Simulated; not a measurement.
A: hypothetical BN (space group P6_422), a = 2.595 Å, b = 2.595 Å, c = 5.797 Å, α = 90.00°, β = 90.00°, γ = 120.00°
B: Ti4AlN3 (space group P6_3/mmc), a = b = 2.9626 Å, c = 23.2639 Å, α = β = 90.00°, γ = 120.00°
C: Ca3GeO (space group Imma), a = 6.5999 Å, b = 9.3339 Å, c = 6.6225 Å, α = β = γ = 90.00°

Scan: energy against volume (even scaling of the relaxed cell, symmetry kept). All come from one method, each on a k mesh of its own. All were relaxed with their symmetry unable to fall. At this level Ca3GeO has a direct gap of only 0.03 eV. At this level the bands of Ti4AlN3 touch or barely overlap. BN was placed on the given prototype; in this space group it isn't among the measured cells at hand, so it is a hypothetical phase, unless it forms under other conditions; the measured ambient cells at hand have space group No. 186 or 194 or 216. The relaxation of BN began in P3_121 and ended in this group. This structure of Ca3GeO comes from the Materials Project and wasn't matched to a measured cell, so whether it has been observed is unchecked. Ti4AlN3 is run without spin polarisation.

**Question.** Rank these by bulk modulus at fixed cell shape (fitted) (lowest first), as PBEsol (plane waves to 420 eV, PAW, scalar-relativistic) gives it.

**Answer.** C (62.5 GPa), B (211 GPa), A (390 GPa)

(Under strain, the slope of the energy per volume gives the stress and its curvature an elastic modulus.)
